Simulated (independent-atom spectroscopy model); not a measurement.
# PrZnIn: ion backscattering

Material: PrZnIn, density 7.116 g/cm³ (from a DFT-relaxed cell). Calculated for a thin film: kinematic factor at the mean atomic weight, Rutherford cross section in the laboratory frame with L'Ecuyer screening, area = atoms × cross section. Energy loss, isotope splitting and nuclear resonances are left out, resolution is ideal, and atoms about as light as the ion give no peak.

Conditions: 2.3 MeV ⁴He ions, scattering angle 165°.

```
energy (keV)  assignment  relative intensity  kinematic factor  cross section (b/sr)
        1807          Zn                25.9            0.7858                 0.902
        2005          In                69.1            0.8719                  2.41
        2057          Pr               100.0            0.8943                  3.49
```
